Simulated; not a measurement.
RbFeSe₂O₈:
```xyz
12
Lattice="5.3827 0.0000 0.0000 -2.6913 4.6615 0.0000 0.0000 0.0000 8.2626" Properties=species:S:1:pos:R:3 pbc="T T T"
Rb     0.0000     0.0000     0.0000
Fe     0.0000     0.0000     4.1313
Se     0.0000     3.1077     5.8888
Se     2.6913     1.5538     2.3738
O      2.6913     1.5538     0.7676
O      0.0000     3.1077     7.4950
O      1.3381     3.8802     5.3540
O     -1.3381     3.8802     5.3540
O      0.0000     1.5626     5.3540
O      2.6913     3.0989     2.9086
O      4.0294     0.7813     2.9086
O      1.3532     0.7813     2.9086
```
The run is spin-polarised; directions of the spins, atom by atom: 0 ↑ 0 0 0 0 0 0 0 0 0 0.

Relaxed with HSE06. Special points in fractions of this cell's reciprocal vectors: Γ (0.000, 0.000, 0.000); M (0.500, 0.000, 0.000); K (0.333, 0.333, 0.000); A (0.000, 0.000, 0.500); L (0.500, 0.000, 0.500); H (0.333, 0.333, 0.500).

**Question.** List the band energies nearest the valence-band maximum at these points for the unnamed program at the HSE06 level (PAW).

**Answer.** In eV from the valence-band maximum; about four levels below and three above (degenerate sets whole), none deeper than 8.9 eV; points with the same levels are listed once.

```
k                      below           above
---  -----------------------  --------------
Γ ↑  -0.56 -0.26 -0.23 -0.23  5.47 6.68 8.57
M ↑  -0.62 -0.61 -0.41 -0.04  7.37 7.76 9.46
K ↑  -0.83 -0.33 -0.33 -0.30  7.93 7.93 9.36
A ↑  -0.56 -0.26 -0.03 -0.03  5.88 6.37 8.49
L ↑  -0.54 -0.53 -0.44 -0.20  7.46 7.71 9.28
H ↑  -0.60 -0.55 -0.26 -0.26  7.93 7.93 9.35
Γ ↓   -0.30 -0.16 -0.16 0.00  3.42 3.78 3.78
M ↓  -0.62 -0.44 -0.24 -0.04  3.68 4.07 4.16
K ↓  -0.91 -0.34 -0.34 -0.14  4.04 4.04 4.05
A ↓   -0.30 -0.05 -0.05 0.00  3.42 3.78 3.78
L ↓  -0.62 -0.37 -0.27 -0.12  3.68 4.07 4.17
H ↓  -0.57 -0.42 -0.36 -0.36  4.05 4.05 4.06
```

Space group P-3m1. The workflow started from a Materials Project entry (that database holds measured and hypothetical structures alike); the Crystallography Open Database copy checked does not list it. Its standing as an ambient phase is unchecked. Symmetry was held in the HSE06 relaxation; its stability against distortions is not shown here. The final state is ferromagnetic, the only order run, not a proven ground state. The cell computed holds one magnetic atom, so no antiferromagnetic order was within reach. Other orbital occupations within this spin state were not tried. The hybrid was solved on a coarse mesh, the path and, where they were found, the r²SCAN edge points; its band edges are the extreme levels among these. Spin–orbit coupling is left out wherever it is not named.

Potentials: the later of the program's two PAW sets.
